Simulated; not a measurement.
With HSE06 (plane waves, PAW), GeTe in the trigonal phase (R3m; Ge on 3a, Te on 3a) relaxes to a = 4.178 Å, c = 11.009 Å.

The Kohn–Sham gap is 0.75 eV (indirect).

The bulk modulus is 33.2 GPa. Bader charges are Ge +0.46, Te -0.46 e.

The HSE06 relaxation kept the symmetry of its start. The hybrid was solved on a coarse mesh, the path and, where they were found, the r²SCAN edge points; its band edges are the extreme levels among these. Scalar-relativistic: spin–orbit coupling is off unless named, which matters more the heavier the elements.

Potentials: the later of the program's two PAW sets.
